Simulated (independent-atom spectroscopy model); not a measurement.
Peak areas are calculated for a homogeneous solid (computed cross sections, dipole angular factors, TPP-2M paths, tabulated binding energies of the elements, no chemical shifts). The TPP-2M gap parameter is set to 0, which shortens the paths if the solid is an insulator. Listed are full shells bound by more than 14 eV, with kinetic energy above 150 eV and area above 1 % of the strongest (a doublet is listed only if both partners pass the cuts on binding and kinetic energy, and then whole if its stronger partner passes 1 %); Auger lines and the 2s levels of N, O and F are left out, and shallow levels are bands in real solids. Conditions: photon energy 1486.7 eV, 54.7° between source and analyser; density 3.681 g/cm³.

Q: Every element of the compound shows at least one peak. Which elements are present, and in what ratio?

```
binding energy (eV)  relative intensity
               18.0                 1.5
               18.3                 2.9
               34.8                 2.3
               41.7                56.9
              141.2                80.0
              146.2                41.5
              200.0                10.8
              202.0                 5.5
              204.7                38.4
              270.0                11.8
              294.6                17.7
              297.3                 9.1
              378.6                14.9
              532.0               100.0
```

In this model the signal per atom, relative to the largest, is 0.588 for the peak at 270.0, 0.885 for the peak at 294.6, 1.00 for the peak at 141.2, 0.833 for the peak at 532.0.

A: KAs₄ClO₆. Assignments: 18.0 Cl 3s, 18.3 K 3p, 34.8 K 3s, 41.7 As 3d, 141.2 As 3p3/2, 146.2 As 3p1/2, 200.0 Cl 2p3/2, 202.0 Cl 2p1/2, 204.7 As 3s, 270.0 Cl 2s, 294.6 K 2p3/2, 297.3 K 2p1/2, 378.6 K 2s, 532.0 O 1s. Intensity over signal per atom gives Cl 11.8/0.588 ≈ 20, K 17.7/0.885 ≈ 20, As 80.0/1.00 ≈ 80, O 100.0/0.833 ≈ 120, in the ratio 1 : 1 : 4 : 6.
